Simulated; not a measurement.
hypothetical BeS (rock salt)

```yaml
crystal:
  lattice:
    - [0.00000, 2.29499, 2.29499]
    - [2.29499, 0.00000, 2.29499]
    - [2.29499, 2.29499, 0.00000]
  atoms:
    - { symbol: S, position: [0.00000, 0.00000, 0.00000] }
    - { symbol: Be, position: [0.50000, 0.50000, 0.50000] }
```

The slice is a {100} plane (indices of the conventional cell) through the point (0.000, 0.000, 0.000) (fractional), spanned by u = [100] and v = [0 1 -1] in vectors of this cell: u (3.25 Å) and v (3.25 Å, at 90° to u). It covers one period; positions are fractions (u, v).

These are PBEsol (plane waves to 420 eV, PAW, scalar-relativistic) values and carry that method's errors. k mesh 12×12×12. These are valence fields of a PAW run, semicore shells included where kept as valence: close to a nucleus they are smooth pseudo fields. BeS was placed on the rocksalt prototype; in this space group it isn't among the measured cells at hand, so it is a hypothetical phase, unless it forms under other conditions; the measured ambient cells at hand have space group No. 216. BeS was relaxed with its symmetry unable to fall.

Question: Sketch the electron localisation function (ELF) on this plane as a map.

Answer: 
```
|xxxxx%@@@%#=:. .:=#%@@@%xxxx|
|xxxx#%@@@%#=:. .:=#%@@@%#xxx|
|xxxx%@@@@%#=:...:=#%@@@@%xxx|
|xx#%@@@@@%#+-...-+#%@@@@@%#x|
|%%%@@@@@@%#+-:.:-+#%@@@@@@%%|
|@@@@@@@@@%#+-:.:-+#%@@@@@@@@|
|@@@@@@@@%%*+-:.:-+*%%@@@@@@@|
|@@@@@@@%%#*=:...:=*#%%@@@@@@|
|%%%%%%%%#*+-.   .-+*#%%%%%%%|
|#######**+-. xxx .-+**######|
|====++++=-.xxxxxxx.-=++++===|
|::::----:. xxxxxxx .:----:::|
|.....:::. xxxxxxxxx .:::....|
|   ...... xxxxxxxxx ......  |
|.....:::. xxxxxxxxx .:::....|
|::::----:. xxxxxxx .:----:::|
|====++++=-.xxxxxxx.-=++++===|
|#######**+-. xxx .-+**######|
|%%%%%%%%#*+-.   .-+*#%%%%%%%|
|@@@@@@@%%#*=:...:=*#%%@@@@@@|
|@@@@@@@@%%*+-:.:-+*%%@@@@@@@|
|@@@@@@@@@%#+-:.:-+#%@@@@@@@@|
|%%%@@@@@@%#+-:.:-+#%@@@@@@%%|
|xx#%@@@@@%#+-...-+#%@@@@@%#x|
|xxxx%@@@@%#=:...:=#%@@@@%xxx|
|xxxx#%@@@%#=:. .:=#%@@@%#xxx|
|xxxxx%@@@%#=:. .:=#%@@@%xxxx|
|xxxxx%@@@%*=:. .:=*%@@@%xxxx|
```
Scale: ten equal steps from 0.10 (start of ' ') to 0.88 (end of '@'), in the order ' .:-=+*#%@'. Values: electron localisation function (ELF). The map has 28 points along u (one character each, u = 0 at the left) and 28 along v (v = 0 in the bottom row). Points within 0.5 Å of a nucleus are blanked (x), as the pseudised field means little there.
